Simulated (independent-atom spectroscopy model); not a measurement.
Simulated: specular X-ray reflectivity by Parratt recursion with Névot-Croce roughness and Henke factors; no beam divergence or background; θ is the grazing angle of incidence, not 2θ. Photon energy 6930.3 eV (λ = 1.7890 Å).

Question: A film of NiO lies on SiO₂ (density 2.2 g/cm³, roughness 0.92 nm). What thickness, density and surface roughness give this curve?

(θ (°), log₁₀ R): (0.080, 0.00), (0.110, -0.01), (0.140, -0.01), (0.170, -0.01), (0.200, -0.01), (0.230, -0.01), (0.260, -0.02), (0.290, -0.02), (0.320, -0.02), (0.350, -0.03), (0.380, -0.06), (0.410, -0.31), (0.440, -0.55), (0.470, -1.11), (0.500, -1.18), (0.530, -1.06), (0.560, -1.89), (0.590, -1.65), (0.620, -1.44), (0.650, -1.91), (0.680, -2.41), (0.710, -1.84), (0.740, -1.90), (0.770, -2.51), (0.800, -2.56), (0.830, -2.16), (0.860, -2.27), (0.890, -2.85), (0.920, -2.83), (0.950, -2.47), (0.980, -2.56), (1.010, -3.05), (1.040, -3.13), (1.070, -2.78), (1.100, -2.80), (1.130, -3.19), (1.160, -3.41), (1.190, -3.08), (1.220, -3.03), (1.250, -3.31), (1.280, -3.62), (1.310, -3.38), (1.340, -3.26), (1.370, -3.43), (1.400, -3.75), (1.430, -3.66), (1.460, -3.50), (1.490, -3.58), (1.520, -3.85), (1.550, -3.91)

Answer: The curve was made with thickness 38 nm, density 6.11 g/cm³ and roughness 0.41 nm. In a fit the fringe spacing fixes the thickness, the fringe contrast, and the critical angle where the film's is the higher one, the density, and the decay at high angle the roughness. Three successive clear minima on this grid, from 1.16° to 1.4°, give λ/(2Δsin θ) ≈ 43 nm without a refraction correction.
